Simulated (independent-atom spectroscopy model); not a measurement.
**X-ray reflectivity of W / SrTiO₃**

Calculated: specular X-ray reflectivity by Parratt recursion with Névot-Croce roughness and Henke factors; no beam divergence or background; θ is the grazing angle of incidence, not 2θ. Photon energy 6930.3 eV; layers from the top.

```csv
layer,density (g/cm³),thickness (nm),roughness of its top (nm)
W,19.11,2.53,0.44
SrTiO₃,5.12,substrate,0.68
```

(θ (°), log₁₀ R): (0.100, -0.02), (0.150, -0.03), (0.200, -0.04), (0.250, -0.05), (0.300, -0.07), (0.350, -0.11), (0.400, -0.30), (0.450, -0.43), (0.500, -0.55), (0.550, -0.65), (0.600, -0.75), (0.650, -0.85), (0.700, -0.94), (0.750, -1.04), (0.800, -1.13), (0.850, -1.23), (0.900, -1.32), (0.950, -1.42), (1.000, -1.52), (1.050, -1.62), (1.100, -1.72), (1.150, -1.82), (1.200, -1.93), (1.250, -2.04), (1.300, -2.15), (1.350, -2.26), (1.400, -2.38), (1.450, -2.50), (1.500, -2.62), (1.550, -2.75), (1.600, -2.88), (1.650, -3.01), (1.700, -3.14), (1.750, -3.28), (1.800, -3.41), (1.850, -3.54), (1.900, -3.67), (1.950, -3.78), (2.000, -3.88), (2.050, -3.97), (2.100, -4.04), (2.150, -4.10), (2.200, -4.15), (2.250, -4.18), (2.300, -4.22), (2.350, -4.25), (2.400, -4.28), (2.450, -4.31), (2.500, -4.35), (2.550, -4.38)

The reflectivity stays below one half from 0.45° on. Away from its ends the grid shows no minima deeper than 0.02 in log₁₀ R, and log₁₀ R is -4.4 at 2.55°.
